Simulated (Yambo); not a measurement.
Yambo run on InP (wurtzite, space group P6_3mc, No. 186). The wavefunctions are PBE (stringent potentials; pw.x of Quantum ESPRESSO, ONCV potentials, without SOC) ones on a 3×3×2 mesh (26 occupied bands); a = b = 4.1518 Å, c = 6.8104 Å, α = β = 90.00°, γ = 120.00°.

Yambo input:

```
rim_cut
gw0
dyson
el_el_corr
HF_and_locXC
ppa
em1d
RandQpts= 1000000
RandGvec= 1 Ry
EXXRLvcs= 82 Ry
VXCRLvcs= 328 Ry
Chimod= "HARTREE"
% BndsRnXp
 9 | 239 |
%
NGsBlkXp= 15 Ry
% LongDrXp
 1.0 | 1.0 | 1.0 |
%
PPAPntXp= 27.2114 eV
% GbndRnge
 1 | 239 |
%
GTermKind= "BG"
DysSolver= "n"
ExtendOut
% QPkrange
 1 | 1 | 26 | 27 |
%
```

k points by index: 1 = Γ.

Table of the .qp output:

```
#    K-point    Band    Eo [eV]    E [eV]    E-Eo [eV]    Vxc [eV]    Vnlxc [eV]    Sc|Eo [eV]    Sc|E [eV]    dSc/dw|Eo [eV]    Re(Z)    Im(Z)
#
    1    26    0.000000    -0.661488    -0.661488    -12.88354    -14.87039    1.135155    1.325361    -7.823387    0.776694    -0.001500
    1    27    0.720730    0.758402    0.037672    -11.80293    -7.765498    -3.989808    -3.999763    -7.169952    0.791455    -0.001419
```
(The two width columns are left out.) Convergence of these settings isn't established.

Geometry relaxed with PBEsol.

This is not the ordinary phase of the substance; no match was found in the copy of COD used, and its stability was not checked.
